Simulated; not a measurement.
YOF:
```
YOF
1.0
    1.88708     1.08951     6.27281
   -1.88708     1.08951     6.27281
    0.00000    -2.17902     6.27281
Y O F
2 2 2
Direct
  0.74127   0.74127   0.74127
  0.25873   0.25873   0.25873
  0.62153   0.62153   0.62153
  0.37847   0.37847   0.37847
  0.13015   0.13015   0.13015
  0.86985   0.86985   0.86985
```

Cartesian axes are those of the cell as given.

Question: Give the high-frequency dielectric tensor and the Born effective charge tensors of the independent atoms from DFPT, the unnamed program at the PBEsol level (PAW).

Answer: 
ε∞:
```
3.57  0.00  0.00
0.00  3.57  0.00
0.00  0.00  3.31
```
Z* of atom 1 (Y), rows: field, columns: displacement, in e:
```
3.77  0.00  0.00
0.00  3.77  0.00
0.00  0.00  3.54
```
Z* of atom 3 (O), rows: field, columns: displacement, in e:
```
-2.42   0.00   0.00
 0.00  -2.42   0.00
 0.00   0.00  -1.87
```
Z* of atom 5 (F), rows: field, columns: displacement, in e:
```
-1.35   0.00   0.00
 0.00  -1.35   0.00
 0.00   0.00  -1.67
```

Static charges for comparison (Bader): Y1 +2.21, O3 -1.38, F5 -0.83 e. Born charges measure polarisation by displacement and can exceed these by far.

Space group R-3m. The first step of the workflow began from a Materials Project structure, measured or hypothetical; the Crystallography Open Database files this formula in space group No. 166, but the cells were not matched. Its standing as an ambient phase is unchecked. The PBEsol relaxation kept the symmetry of its start; its stability against distortions is not shown here. The run is not spin-polarised. Spin–orbit coupling is left out wherever it is not named.

Potentials: the later of the program's two PAW sets.
